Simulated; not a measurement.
**Zincblende alloy of GaAs and BAs (2 of 32 Ga sites exchanged), 64 atoms**

PAW, plane waves. PBEsol relaxation of volume and atoms (shape held) at the single k point (¼, ¼, ¼) without its symmetry partners; single points on the relaxed atoms at the single k point (¼, ¼, ¼) without its symmetry partners, onto which points of the small cell's zone fold. Arrangement: clustered. No spin–orbit coupling unless named.

Relaxed structure:

```xyz
64
Lattice="11.2055 0.0000 0.0000 0.0000 11.2055 0.0000 0.0000 0.0000 11.2055" Properties=species:S:1:pos:R:3 pbc="T T T"
Ga    0.0078    0.0016    0.0043
Ga    0.0633   11.1528    5.6154
Ga    0.0598    5.6100    0.0506
Ga    0.0840    5.6608    5.5553
Ga    5.6080    0.0124   11.1954
Ga    5.5361   11.1327    5.5954
Ga    5.5436    5.6227    0.0674
Ga    5.5041    5.6495    5.5609
Ga    2.8056    2.8679    0.0641
Ga    2.8104    2.8664    5.5476
Ga    2.8109    8.3505    0.0631
Ga    8.3958    2.8067    0.0029
Ga    8.4132    2.7976    5.6052
Ga    8.4132    8.4093   11.1991
Ga    8.3930    8.4076    5.6037
Ga    2.8099   11.1474    2.8556
Ga    2.7974   11.1399    8.3372
Ga    2.8098    5.6589    8.3437
Ga    8.4132    0.0160    2.8027
Ga    8.3939    0.0028    8.4042
Ga    8.3950    5.6011    2.7973
Ga    8.4130    5.6058    8.4188
Ga    0.0589    2.8530    2.8073
Ga    0.0070    2.8067    8.4041
Ga    0.0837    8.3582    2.8579
Ga    0.0623    8.4181    8.3502
Ga    5.5441    2.8697    2.8193
Ga    5.6075    2.7920    8.4153
Ga    5.5031    8.3627    2.8465
Ga    5.5363    8.3988    8.3295
As    1.4152    1.3770    1.4310
As    1.4167    1.4324    6.9749
As    1.5534    6.8610    1.5747
As    1.5538    7.1579    6.8377
As    6.9695    1.4369    1.4135
As    6.9686    1.3671    6.9859
As    6.9830    7.0218    1.4242
As    6.9825    6.9894    6.9833
As    4.0422    4.4131    1.6109
As    4.2104    4.1997    7.0080
As    4.2104    9.8111    1.3969
As    4.0094    9.5831    6.7799
As    9.8087    4.2024    1.3994
As    9.8527    4.2330    6.9781
As    9.8529    9.7810    1.4298
As    9.8012    9.8071    7.0040
As    4.1981    1.4005    4.2046
As    4.1771    1.4008    9.8040
As    3.9031    6.9909    4.1890
As    4.1983    7.0075    9.8025
As    9.8697    1.4007    4.2087
As    9.8018    1.4018    9.8047
As    9.7912    7.0042    4.2014
As    9.8697    7.0113    9.8039
As    1.5536    4.3777    4.0574
As    1.4148    4.2341    9.7786
As    1.5539    9.6409    4.3545
As    1.4164    9.7773    9.8351
As    6.9828    4.2277    4.2179
As    6.9686    4.2167    9.8394
As    6.9817    9.7862    4.1857
As    6.9688    9.7899    9.7688
B     2.7538    8.3201    5.5170
B     2.7673    5.6536    2.8509
```

(1) What are the mean bond lengths by pair (pairs within 1.2 times the sum of covalent radii, less contacts 15 % beyond the pair's median; cation–cation pairs of compounds aside; long ionic contacts are cut short by that bound)?

(2) What gap lies between the top filled and the lowest empty level in the single points?

Answers

(1) As–B 2.161 ± 0.031 Å (standard deviation, 8 bonds); As–Ga 2.446 ± 0.020 Å (standard deviation, 120 bonds).

(2) r²SCAN 1.68 eV (11 s on NVIDIA H100). Away from Γ this isn't the crystal's band gap. 
